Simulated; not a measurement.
## Computed properties of GaMo3N

GaMo$_{3}$N:
```cif
data_GaMo3N
_chemical_formula_sum 'Ga1 Mo3 N1'
_space_group_name_H-M_alt 'P 1'
_space_group_IT_number 1
_cell_length_a 4.08531
_cell_length_b 4.08531
_cell_length_c 4.08531
_cell_angle_alpha 90.000
_cell_angle_beta 90.000
_cell_angle_gamma 90.000
loop_
_space_group_symop_operation_xyz
  'x, y, z'
loop_
_atom_site_label
_atom_site_type_symbol
_atom_site_fract_x
_atom_site_fract_y
_atom_site_fract_z
_atom_site_occupancy
Ga1 Ga 0.00000 0.00000 0.00000 1
Mo1 Mo 0.00000 0.50000 0.50000 1
Mo2 Mo 0.50000 0.00000 0.50000 1
Mo3 Mo 0.50000 0.50000 0.00000 1
N1 N 0.50000 0.50000 0.50000 1
```

Space group Pm-3m (No. 221), anti-perovskite; conventional cell a = 4.085 Å, b = 4.085 Å, c = 4.085 Å, α = 90.00°, β = 90.00°, γ = 90.00°.

Method: the unnamed program at the r²SCAN level (PAW). Geometry: relaxed at this level of theory. Other levels are named where they apply.

Cell and energy:

```yaml
volume_per_atom: 13.64 Å³
density: 9.05 g/cm³
Formation energy from the elements (no fitted shifts): -0.18 eV/atom
```

Electronic structure:

```yaml
electronic_character: metallic (no gap)
Density of states at the Fermi level: 0.59 states/eV per atom (mean over ±0.08 eV)
Gap with spin–orbit coupling: none (metallic)
```

Magnetism:

```yaml
magnetic_order: non-magnetic (starting moments vanished)
```

Mechanics:

```yaml
Bulk modulus (Birch–Murnaghan fit): 258 GPa
Pressure derivative B′: 4.4
Elastic constants (relaxed ions, GPa): C11 = 516, C12 = 130, C44 = 87.2
mechanical_stability: stable (all eigenvalues of C positive)
hill_bulk_and_shear_moduli: 259 and 121 GPa
Young's modulus: 313 GPa
Poisson's ratio: 0.30
debye_temperature_from_the_elastic_constants: 508 K
```

Charges:

```yaml
bader_charges: Ga -0.27, Mo +0.63, N -1.63 e
```

The start of the workflow was typed in or built on a structure type; neither database checked (COD, Materials Project) lists it. Its standing as an ambient phase is unchecked. Symmetry was held in the r²SCAN relaxation; whether a distortion lowers the energy is not shown. The workflow began spin-polarised and lost its moments. As this level gives no gap, shear constants depend on the k-mesh and smearing (Fermi–Dirac, 0.1 eV here). The references are the lowest solids computed at this level, not always the standard phases (solids in place of the gases). Spin–orbit coupling is left out wherever it is not named.

Potentials: the earlier of the program's two PAW sets. The files were generated under PBE; for other functionals the program regenerates the frozen cores, and for LDA and PBEsol the local potential too.
